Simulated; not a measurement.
Given:

BW₂:
Space group P4/nmm, origin choice 1 (No. 129); a = 3.458 Å, b = 3.458 Å, c = 6.363 Å, α = 90.00°, β = 90.00°, γ = 90.00°

```
atom  site  symmetry       x       y       z
----  ----  --------  ------  ------  ------
W       2a      -4m2  0.0000  0.0000  0.0000
W       2c       4mm  0.5000  0.0000  0.3598
B       2c       4mm  0.0000  0.5000  0.2783
```

This is the PBEsol-relaxed structure.

All from DFT-PBEsol with PAW potentials, unless another level is named. Give the highest zone-centre frequency.

16.97 THz.

What about the bulk modulus (Birch–Murnaghan fit)?

310 GPa.

A made-up cell: these elements were put on the sites of a structure type; neither database checked (COD, Materials Project) lists it. COD files the formula under space group No. 140. Whether it is the stable phase at ambient conditions was not checked. Symmetry was held in the PBEsol relaxation; its stability against distortions is not shown here. No spin polarisation was allowed. As this level gives no gap, phonon frequencies hold no LO–TO term and depend on the k-mesh and smearing (Fermi–Dirac, 0.1 eV here). Spin–orbit coupling is left out wherever it is not named.

Potentials: the earlier of the program's two PAW sets. The files were generated under PBE; for other functionals the program regenerates the frozen cores, and for LDA and PBEsol the local potential too.
